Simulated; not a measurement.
O-17 NMR of the central transition in SrCl₂O₄

Cell: an entry of the Crystallography Open Database (COD) whose atoms were relaxed with PBE, the cell held.

Space group Ccce:1 (No. 68); a = 5.9799, b = 12.7519, c = 5.9787 Å.

| site | Wyckoff | site symmetry | x | y | z |
| --- | --- | --- | --- | --- | --- |
| Sr | 4b | 222 | 0.5000 | 0.0000 | 0.0000 |
| Cl | 8f | .2. | 0.5000 | 0.3273 | 0.0000 |
| O | 16i | 1 | 0.8436 | 0.8970 | 0.8457 |

One atom of each set is listed; the run and its k-mesh use a cell of 14 atoms with edges of 7.04, 7.04, 5.98 Å.

Computed with an electronic-structure code: DFT, PBE, plane waves and PAW, scalar-relativistic, 420 eV cutoff, Γ-centred 6×6×5 k-points, Fermi–Dirac smearing 0.05 eV.

O-17 has I = 5/2 and Q = -25.58 mb (Pyykkö 2018); at 11.7 T its Larmor frequency is ν₀ = 67.6 MHz. Only the quadrupole interaction is simulated: positions count from each site's isotropic chemical shift, and shift anisotropy, dipolar and J coupling are left out.

Problem. Simulate the second-order pattern (static powder, Gaussian broadening 7 kHz) of site O (1 Cl at 1.59 Å; also 2 Sr at 2.61–2.62 Å).

Solution. The calculation gives C_Q = -14.2 MHz and η = 0.36, so ν_Q = 2.13 MHz and the centre of gravity lies at -276 ppm (-18.7 kHz).

offset (kHz), height and a bar:
```
    -89.2          0 
    -85.7          4 #
    -82.1         18 #####
    -78.5         37 ###########
    -74.9         47 ##############
    -71.4         50 ###############
    -67.8         52 ################
    -64.2         54 ################
    -60.6         57 #################
    -57.1         60 ##################
    -53.5         64 ###################
    -49.9         68 #####################
    -46.3         76 #######################
    -42.8         88 ##########################
    -39.2        100 ##############################
    -35.6         97 #############################
    -32.0         84 #########################
    -28.5         75 #######################
    -24.9         70 #####################
    -21.3         67 ####################
    -17.7         65 ####################
    -14.2         64 ###################
    -10.6         63 ###################
     -7.0         63 ###################
     -3.4         62 ###################
      0.1         59 ##################
      3.7         54 ################
      7.3         53 ################
     10.9         56 #################
     14.4         61 ##################
     18.0         70 #####################
     21.6         87 ##########################
     25.2         98 #############################
     28.7         81 ########################
     32.3         60 ##################
     35.9         49 ###############
     39.4         37 ###########
     43.0         17 #####
     46.6          3 #
     50.2          0
```

At O V_zz points along its bond to Cl (within 3°).

The run behind this (14 atoms in its input) took 2.8 min of wall time on one thread of Arm Neoverse V2, with a peak memory of 0.75 GiB. Launch command: `dft run input.yaml --threads 1 --pin off --max-ram 3072MiB --backend cpu --events-out ev --progress --plain --runs-dir out`. The host was shared, so the time is rough. The program was a development build.
